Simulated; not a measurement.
Data:

Si:
Space group P6₃/mmc (No. 194); a = 2.6961 Å, b = 2.6961 Å, c = 4.4302 Å, α = 90.00°, β = 90.00°, γ = 120.00°

```csv
atom,site,symmetry,x,y,z
Si,2d,-6m2,0.6667,0.3333,0.2500
```

This is the PBEsol-relaxed structure.

### Question
All from DFT-PBEsol with PAW potentials, unless another level is named. Give the electronic character.

### Answer
metallic (no gap).

### Question
Give the density of states at the Fermi level.

### Answer
0.37 states/eV per atom (mean over ±0.08 eV).

Space group P6_3/mmc (hcp (Mg type)). The start of the workflow was typed in or built on a structure type; the Crystallography Open Database copy checked does not list it. It is not the phase usual at ambient conditions (space group No. 227). The PBEsol relaxation kept the symmetry of its start; whether a distortion lowers the energy is not shown.

Potentials: the earlier of the program's two PAW sets. The files were generated under PBE; for other functionals the program regenerates the frozen cores, and for LDA and PBEsol the local potential too.
